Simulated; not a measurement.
Sb:
```
Sb
1.0
    2.17135     1.25363     3.86995
   -2.17135     1.25363     3.86995
    0.00000    -2.50726     3.86995
Sb
2
Cartesian
  0.00000   0.00000   3.11901
  0.00000   0.00000   8.49084
```

Relaxed with r²SCAN. Special points in fractions of this cell's reciprocal vectors: Γ (0.000, 0.000, 0.000); T (0.500, 0.500, 0.500); H2 (0.763, 0.237, 0.500); H0 (0.500, -0.237, 0.237); L (0.500, 0.000, 0.000); S0 (0.368, -0.368, 0.000); S2 (0.632, 0.000, 0.368); F (0.500, 0.000, 0.500).

**Question.** List the band energies nearest the Fermi level at these points for the unnamed program at the r²SCAN level (PAW).

**Answer.** In eV from the Fermi level; about four levels below and three above (degenerate sets whole), none deeper than 8.9 eV; points with the same levels are listed once.

| k | below | above |
|---|---|---|
| Γ | -5.21 -2.37 -2.05 -2.05 | 1.80 2.50 2.50 |
| T | -1.60 -1.60 -0.50 | 0.16 0.16 1.19 |
| H2 | -5.18 -4.97 -1.13 | 0.73 4.64 4.74 |
| L | -2.35 -2.27 -0.49 -0.22 | 0.21 0.60 7.72 |
| S0 | -5.45 -3.37 -3.14 | 2.70 2.99 4.45 |
| F | -8.48 -5.52 -3.95 -3.86 | 1.60 4.76 5.63 |

Space group R-3m (A7 (α-As type)). The r²SCAN relaxation kept the symmetry of its start; of distortions, only those at the zone centre were tested. The Fermi level of a semimetal is unsure by some 0.05 eV on such meshes. Spin–orbit coupling is left out wherever it is not named.

Potentials: the earlier of the program's two PAW sets. The files were generated under PBE; for other functionals the program regenerates the frozen cores, and for LDA and PBEsol the local potential too.
